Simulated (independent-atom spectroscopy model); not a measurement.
Model calculation of the refractive index n = 1 − δ + i β from Henke atomic scattering factors, independent atoms; the tables cover 30 eV to 30 keV.

The intended calculation: CeAg₃, density 8.496 g/cm³, photon energy 4510.8 eV.

Q: This was typed. What does the program do?

```yaml
formula: CeAg3
density: 0.8496   # g/cm3
photon_energy: 4510.8   # eV
```

A: It runs and returns δ = 6.918e-06, β = 1.435e-06. The density was typed ten times too small, and δ and β scale with it. The sound input gives δ = 6.918e-05 and β = 1.435e-05.
